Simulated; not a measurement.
Gd (hcp (Mg type), P6_3/mmc) under volume change, plane-wave PAW PBE, shape and atoms relaxed at each volume.

```tsv
V (Å³/atom)	E − E(relaxed) (meV/atom)	P (GPa)
29.927	(withheld)	(withheld)
30.913	13.6	2.32
31.900	(withheld)	(withheld)
32.886	0.0	0.00
33.873	3.0	-0.95
34.860	11.4	-1.78
35.846	24.6	-2.50
```

Problem. Some entries are withheld; supply them.

Solution. 
- 31.900, E − E(relaxed) (meV/atom): 3.3
- 31.900, P (GPa): 1.08
- 29.927, E − E(relaxed) (meV/atom): 32.2
- 29.927, P (GPa): 3.74

Problem. What does a third-order Birch–Murnaghan fit give for V₀, B₀ and B′?

Solution. V₀ = 32.89 Å³/atom, B₀ = 33.7 GPa, B′ = 3.5.

Symmetry was held in the PBE relaxation, as lowered by the spin order. Magnetic state: antiferromagnetic, chosen from 5 collinear starts compared on coarse meshes (ties went to the first, and starts can fall back to one state), not a proven ground state. Textbook magnetic order: ferromagnetic. Caveat: open 4f shells can settle in a state that is not the lowest. No Hubbard U is applied. Spin–orbit coupling is left out wherever it is not named.

Potentials: the later of the program's two PAW sets.
